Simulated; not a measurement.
GdSe2:
```
CELL_PARAMETERS angstrom
      4.09252     0.00000     0.00000
      0.00000     4.09252     0.00000
      0.00000     0.00000     8.38481
ATOMIC_POSITIONS crystal
  Gd 0.00000 0.50000 0.72616
  Gd 0.50000 0.00000 0.27384
  Se 0.00000 0.00000 0.00000
  Se 0.50000 0.50000 0.00000
  Se 0.00000 0.50000 0.36861
  Se 0.50000 0.00000 0.63139
```
The run started spin-polarised and ended ferromagnetic.

Relaxed with r²SCAN. Special points in fractions of this cell's reciprocal vectors: Γ (0.000, 0.000, 0.000); X (0.000, 0.500, 0.000); M (0.500, 0.500, 0.000); Z (0.000, 0.000, 0.500); R (0.000, 0.500, 0.500); A (0.500, 0.500, 0.500).

Task: List the band energies nearest the Fermi level at these points for DFT-r²SCAN with PAW potentials.

Result: In eV from the Fermi level; about four levels below and three above (degenerate sets whole), none deeper than 8.9 eV; points with the same levels are listed once.

```csv
k,below,above
Γ ↑,-1.29 -1.29 -0.91 -0.07,0.86 0.86 1.69
X ↑,-2.63 -2.63 -2.16 -2.16,2.40 2.40 3.03 3.03
M ↑,-3.05 -3.05 -2.24 -2.24,2.38 2.38 2.82 2.82
Z ↑,-2.70 -2.18 -1.25 -1.25,0.38 0.97 0.97
R ↑,-2.44 -2.44 -1.26 -1.26,2.50 2.50 2.79 2.79
A ↑,-2.61 -2.61 -2.42 -2.42,2.38 2.38 2.70 2.70
Γ ↓,-2.57 -1.53 -1.53 -0.86,0.46 0.88 0.88
X ↓,-2.65 -2.65 -2.19 -2.19,1.23 1.23 1.33 1.33
M ↓,-2.95 -2.95 -2.18 -2.18,1.23 1.23 1.25 1.25
Z ↓,-2.62 -2.15 -1.47 -1.47,0.85 0.85 0.95
R ↓,-2.50 -2.50 -1.41 -1.41,1.23 1.23 1.33 1.33
A ↓,-2.54 -2.54 -2.31 -2.31,1.24 1.24 1.25 1.25
```

Space group P4/nmm. The first step of the workflow began from a Materials Project structure, measured or hypothetical; the Crystallography Open Database copy checked does not list it. Its standing as an ambient phase is unchecked. Symmetry was held in the r²SCAN relaxation; whether a distortion lowers the energy is not shown. Magnetic state: ferromagnetic, chosen from 2 collinear starts compared on coarse meshes (ties went to the first, and starts can fall back to one state), not a proven ground state. The 4f shell is in the valence, and the state reached may lie above the lowest one. Other orbital occupations within this spin state were not tried. No Hubbard U is applied. The compound may be a true metal, but semilocal functionals without U, or a wrong spin order, can also close a gap. Scalar-relativistic: spin–orbit coupling is off unless named, which matters more the heavier the elements.

Potentials: the later of the program's two PAW sets.
